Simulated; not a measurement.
Given:

Ge:
```
Ge
1.0
    0.00000     7.62264     7.62264
    7.62264     0.00000     7.62264
    7.62264     7.62264     0.00000
Ge
34
Direct
  0.00000   0.00000   0.00000
  0.25000   0.25000   0.25000
  0.97408   0.34197   0.34197
  0.90803   0.90803   0.27592
  0.34197   0.97408   0.34197
  0.90803   0.90803   0.90803
  0.34197   0.34197   0.34197
  0.90803   0.27592   0.90803
  0.34197   0.34197   0.97408
  0.27592   0.90803   0.90803
  0.88959   0.49538   0.49538
  0.13035   0.75462   0.36041
  0.49538   0.88959   0.11965
  0.75462   0.13035   0.75462
  0.11965   0.49538   0.49538
  0.75462   0.36041   0.75462
  0.49538   0.11965   0.88959
  0.36041   0.75462   0.13035
  0.49538   0.88959   0.49538
  0.36041   0.13035   0.75462
  0.11965   0.49538   0.88959
  0.75462   0.75462   0.13035
  0.49538   0.11965   0.49538
  0.75462   0.75462   0.36041
  0.88959   0.49538   0.11965
  0.13035   0.36041   0.75462
  0.49538   0.49538   0.88959
  0.75462   0.36041   0.13035
  0.88959   0.11965   0.49538
  0.13035   0.75462   0.75462
  0.49538   0.49538   0.11965
  0.36041   0.75462   0.75462
  0.11965   0.88959   0.49538
  0.75462   0.13035   0.36041
```

This is the PBEsol-relaxed structure.

### Question
All from PBEsol (plane waves, PAW), unless another level is named. Predict the hole effective mass.

### Answer
0.25, 0.25, 2.3 mₑ (principal values).

### Question
What about the HSE06 gap on the PBEsol cell?

### Answer
1.43 eV.

### Question
What about the electron effective mass?

### Answer
0.16, 0.16, 0.21 mₑ (principal values).

Space group Fd-3m. The workflow started from a Materials Project entry (that database holds measured and hypothetical structures alike). Its sites differ from those of the usual phase in this space group: another stacking or structure type. The PBEsol relaxation kept the symmetry of its start; its stability against distortions is not shown here. Spin–orbit coupling is left out wherever it is not named.

Potentials: the earlier of the program's two PAW sets. The files were generated under PBE; for other functionals the program regenerates the frozen cores, and for LDA and PBEsol the local potential too.
